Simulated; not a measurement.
The relaxation started from an entry of Materials Project.

The end point of a relaxation of ScB2Os. Computed with r2SCAN (plane waves to 500 eV, PAW, scalar-relativistic).

```
CELL_PARAMETERS angstrom
      5.64177     0.00000     0.00000
      0.00000     5.18091     0.00000
      0.00000     0.00000     6.16404
ATOMIC_POSITIONS crystal
  Sc 0.01073 0.25000 0.67121
  Sc 0.98927 0.75000 0.32879
  Sc 0.48927 0.75000 0.17121
  Sc 0.51073 0.25000 0.82879
  B  0.35481 0.08075 0.46687
  B  0.64519 0.91925 0.53313
  B  0.14519 0.91925 0.96687
  B  0.85481 0.08075 0.03313
  B  0.85481 0.41925 0.03313
  B  0.14519 0.58075 0.96687
  B  0.64519 0.58075 0.53313
  B  0.35481 0.41925 0.46687
  Os 0.17746 0.25000 0.17967
  Os 0.82254 0.75000 0.82033
  Os 0.32254 0.75000 0.67967
  Os 0.67746 0.25000 0.32033
```

Determine the symmetry and give the standard cell with its independent sites.

Space group Pnma (No. 62); a = 5.642 Å, b = 5.181 Å, c = 6.164 Å, α = β = γ = 90.00°

```
atom  site  symmetry       x       y       z
----  ----  --------  ------  ------  ------
Sc      4c       .m.  0.0107  0.2500  0.6712
B       8d         1  0.3548  0.0808  0.4669
Os      4c       .m.  0.1775  0.2500  0.1797
```

Give the shortest distances between elements (the closest pairs, up to four, under 3.6 Å).

B–B 1.75 Å; B–Os 2.17 Å; B–Sc 2.47 Å; Os–Sc 2.87 Å.

```yaml
volume_per_atom: 11.26 Å³
band_gap: no gap (metallic)
Density of states at the Fermi level: about 0.31 states/eV/atom (0.05 eV Fermi–Dirac broadening, 7×7×6 k-mesh)
```

No spin polarisation in the result.

The run could not lose the symmetry of its start.
